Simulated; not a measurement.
Level of theory: DFT, PBEsol, scalar-relativistic, no spin polarisation; plane waves to 420 eV with PAW datasets, 8×8×8 k-mesh, Gaussian smearing of 0.05 eV; PAW files: the program's generated set soft_2.

A compound XAs3 has these computed properties.

```yaml
Space_group: Pm-3m (No. 221)
Conventional_cell: a = 4.347 Å, b = 4.347 Å, c = 4.347 Å, α = 90.00°, β = 90.00°, γ = 90.00°
Volume: 20.53 Å³/atom
Band_gap: zero (metallic)
Density_of_states_at_the_Fermi_level: 0.36 states/(eV·atom)
f_electrons_orthogonalised_atomic_orbitals: X 0.91
Formation_energy_from_the_elements_0_K_uncorrected: -0.72 eV/atom
Bulk_modulus_Birch–Murnaghan: 101 GPa
Pressure_derivative_B0′: 3.6
```

Sites: X on 1a, As on 3c.

Task: Which element is X?
A. Pa
B. Ac
C. Th
D. Ra

Result: C. X is Th, so the compound is ThAs3.

The structure was built from a prototype; whether the compound forms in it isn't claimed.

Spin–orbit coupling, which matters for such heavy elements, is left out. The cell is a metal with an odd number of electrons, and spin polarisation wasn't tried.

Run times: 5 of the runs behind this (PBEsol single point; inputs of 4 atoms) took 2.6 to 11 s of wall time each (median 3 s), on 4 threads (processor not recorded). The program was a development build.
